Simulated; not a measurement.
## Two-dimensional Pd, first-principles data

Pd:
```yaml
crystal:
  lattice:
    - [2.69460, 0.00000, 0.00000]
    - [-1.34730, 2.33359, 0.00000]
    - [0.00000, 0.00000, 31.00000]
  atoms:
    - { symbol: Pd, position: [0.33333, 0.66667, 0.46214] }
    - { symbol: Pd, position: [0.66667, 0.33333, 0.53786] }
```
Free-standing layer in the xy plane with vacuum along z and no interaction between images.

Method: plane-wave PAW PBE. Lattice and atoms are relaxed at this level; other levels are named.

**Structure**

In-plane lattice: a = 2.695 Å
Distance between the outermost nuclei: 2.35 Å

**Electronic structure**

Electronic character: metallic
Work function: 5.26 eV
Gap with spin–orbit coupling: none

**Phonons**

Highest zone-centre frequency: 19.7 meV
Dynamical stability at Γ: no clearly imaginary mode

Space group P-3m1 (a bilayer of two close-packed planes, with each atom's nearest neighbours in its own plane). The layer was typed in or built on a layer type; whether it exists free-standing was not checked. The cell was relaxed with PBE under the symmetry of its start. The workflow began spin-polarised and lost its moments. As this level gives no gap, phonon frequencies hold no LO–TO term and depend on the k-mesh and smearing (Fermi–Dirac, 0.1 eV here). Scalar-relativistic: spin–orbit coupling is off unless named, which matters more the heavier the elements.

Potentials: the later of the program's two PAW sets.
